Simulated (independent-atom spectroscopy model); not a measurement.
# SrNiGe₂: ion backscattering

Material: SrNiGe₂, density 6.134 g/cm³ (from a DFT-relaxed cell). Calculated for a thin film: kinematic factor at the mean atomic weight, Rutherford cross section in the laboratory frame with L'Ecuyer screening, area = atoms × cross section. Energy loss, isotope splitting and nuclear resonances are left out, resolution is ideal, and atoms about as light as the ion give no peak.

Input settings:

```yaml
task: "rbs"
elements: ["Sr", "Ni", "Ge"]
counts: [1, 1, 2]
density: 6.134   # g/cm^3
ion: "He"
ion_energy: 2.0   # MeV
scattering_angle: 170   # deg
```

Conditions: 2 MeV ⁴He ions, scattering angle 170°.

```
energy (keV)  assignment  relative intensity  kinematic factor  cross section (b/sr)
        1525          Ni                38.2            0.7625                  1.02
        1607          Ge               100.0            0.8033                  1.33
        1668          Sr                70.5            0.8340                  1.88
```

Task: How do the shares of the listed intensity compare with the atomic fractions?

Result: Ge: 47.9 % of the intensity, 50.0 % of the atoms; Sr: 33.8 % of the intensity, 25.0 % of the atoms; Ni: 18.3 % of the intensity, 25.0 % of the atoms. The Rutherford cross section grows roughly as Z².
